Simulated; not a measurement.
HfO₂:
Space group P4₂/mnm (No. 136); a = b = 4.7896 Å, c = 3.1861 Å, α = β = γ = 90.00°

| atom | site | symmetry | x | y | z |
|---|---|---|---|---|---|
| Hf | 2a | m.mm | 0.0000 | 0.0000 | 0.0000 |
| O | 4f | m.2m | 0.3049 | 0.3049 | 0.0000 |

Relaxed at zero pressure with DFT-LDA with PAW potentials.

The volume is lowered by 3 % and shape and atoms relax at that volume. What pressure results, and how do the axes share the change?

7.6 GPa; a -1.2 %, b -1.2 %, c -0.6 %; the energy rises by 8 meV/atom.

The gap sampled on the k-mesh is 3.88 eV before. And after?

3.98 eV.

Give the new structure.


Space group P4₂/mnm (No. 136); a = b = 4.732 Å, c = 3.166 Å, α = β = γ = 90.00°

```csv
atom,site,symmetry,x,y,z
Hf,2a,m.mm,0.0000,0.0000,0.0000
O,4f,m.2m,0.3046,0.3046,0.0000
```

The phase is kept; no other phase was compared at this pressure.

Space group P4_2/mnm (rutile). The workflow started from a Materials Project entry (that database holds measured and hypothetical structures alike); the Crystallography Open Database copy checked does not list it. It is not the phase usual at ambient conditions (monoclinic, space group No. 14). Symmetry was held in the LDA relaxation; of distortions, only those at the zone centre were tested. No spin polarisation was allowed. Spin–orbit coupling is left out wherever it is not named.

Potentials: the earlier of the program's two PAW sets. The files were generated under PBE; for other functionals the program regenerates the frozen cores, and for LDA and PBEsol the local potential too.
